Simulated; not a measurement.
MoN4Si2:
```xyz
7
Lattice="2.9095 0.0000 0.0000 -1.4547 2.5197 0.0000 0.0000 0.0000 40.0000" Properties=species:S:1:pos:R:3 pbc="T T F"
N      0.0000     1.6798    16.4980
Si     1.4547     0.8399    17.0061
N      1.4547     0.8399    18.7538
Mo     0.0000     0.0000    20.0000
N      1.4547     0.8399    21.2462
Si     1.4547     0.8399    22.9939
N      0.0000     1.6798    23.5020
```
Free-standing layer in the xy plane with vacuum along z and no interaction between images.

Relaxed with PBE.

All from PBE in a plane-wave PAW code, unless another level is named. Give the electron effective mass with spin–orbit coupling, in the valley at K.

band 1: 0.40 mₑ; band 2: 0.44 mₑ.

What about the gap with spin–orbit coupling?

1.73 eV.

Give the ionisation potential (Kohn–Sham).

5.35 eV.

Space group P-6m2 (MA2Z4 (prismatic core, outer Z over the empty site)-type). The layer was typed in or built on a layer type; whether it exists free-standing was not checked. The PBE relaxation kept the symmetry of its start; its stability against distortions is not shown here. The run is not spin-polarised. Scalar-relativistic: spin–orbit coupling is off unless named, which matters more the heavier the elements.

Potentials: the earlier of the program's two PAW sets.
